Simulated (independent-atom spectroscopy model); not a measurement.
**X-ray reflectivity of TaN / CoSi₂ / Ti / Nb / Si**

Simulated: specular X-ray reflectivity by Parratt recursion with Névot-Croce roughness and Henke factors; no beam divergence or background; θ is the grazing angle of incidence, not 2θ. Photon energy 6930.3 eV; layers from the top.

| layer | density (g/cm³) | thickness (nm) | roughness of its top (nm) |
| --- | --- | --- | --- |
| TaN | 14.26 | 5.55 | 0.36 |
| CoSi₂ | 4.64 | 46.2 | 0.63 |
| Ti | 4.02 | 1.91 | 0.64 |
| Nb | 8.08 | 3.1 | 0.45 |
| Si | 2.33 | substrate | 0.72 |

(θ (°), log₁₀ R): (0.070, -0.01), (0.090, -0.01), (0.110, -0.02), (0.130, -0.02), (0.150, -0.02), (0.170, -0.03), (0.190, -0.03), (0.210, -0.03), (0.230, -0.04), (0.250, -0.04), (0.270, -0.05), (0.290, -0.05), (0.310, -0.06), (0.330, -0.07), (0.350, -0.09), (0.370, -0.12), (0.390, -0.20), (0.410, -0.16), (0.430, -0.22), (0.450, -0.30), (0.470, -0.24), (0.490, -0.33), (0.510, -0.44), (0.530, -0.35), (0.550, -0.40), (0.570, -0.59), (0.590, -0.57), (0.610, -0.50), (0.630, -0.62), (0.650, -0.86), (0.670, -0.79), (0.690, -0.71), (0.710, -0.87), (0.730, -1.18), (0.750, -1.10), (0.770, -0.97), (0.790, -1.13), (0.810, -1.55), (0.830, -1.54), (0.850, -1.31), (0.870, -1.41), (0.890, -1.90), (0.910, -2.19), (0.930, -1.75), (0.950, -1.74), (0.970, -2.22), (0.990, -3.23), (1.010, -2.26), (1.030, -2.12), (1.050, -2.55), (1.070, -4.57), (1.090, -2.55), (1.110, -2.34), (1.130, -2.71), (1.150, -3.99), (1.170, -2.64), (1.190, -2.34), (1.210, -2.51), (1.230, -3.12), (1.250, -2.80)

The reflectivity stays below one half from 0.49° on. Away from its ends the grid shows 12 minima deeper than 0.02 in log₁₀ R, and log₁₀ R is -2.8 at 1.25°.
